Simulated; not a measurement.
K$_{2}$Te:
```xyz
3
Lattice="0.0000 4.1163 4.1163 4.1163 0.0000 4.1163 4.1163 4.1163 0.0000" Properties=species:S:1:pos:R:3 pbc="T T T"
Te     0.0000     0.0000     0.0000
K      2.0581     2.0581     2.0581
K      6.1744     6.1744     6.1744
```

Relaxed with PBE. Special points in fractions of this cell's reciprocal vectors: Γ (0.000, 0.000, 0.000); X (0.500, 0.000, 0.500); U (0.625, 0.250, 0.625); K (0.375, 0.375, 0.750); L (0.500, 0.500, 0.500); W (0.500, 0.250, 0.750).

Question: List the band energies nearest the valence-band maximum at these points for DFT-PBE with PAW potentials.

Answer: In eV from the valence-band maximum; about four levels below and three above (degenerate sets whole), none deeper than 8.9 eV; points with the same levels are listed once.

```
k                    below                above
-  -----------------------  -------------------
Γ  -8.51 -0.05 -0.05 -0.05       2.14 4.98 4.98
X  -8.36 -0.76 -0.03 -0.03       3.14 4.27 6.00
U  -8.36 -0.58 -0.27 -0.01       3.43 4.55 5.65
L    -8.40 -0.70 0.00 0.00  3.90 4.62 4.97 4.97
W  -8.36 -0.42 -0.42 -0.06       3.45 5.00 5.00
```

Space group Fm-3m (anti-fluorite). The workflow started from an entry of the Crystallography Open Database (COD). Its standing as an ambient phase is unchecked. Symmetry was held in the PBE relaxation; whether a distortion lowers the energy is not shown. Spin–orbit coupling is left out wherever it is not named.

Potentials: the later of the program's two PAW sets.
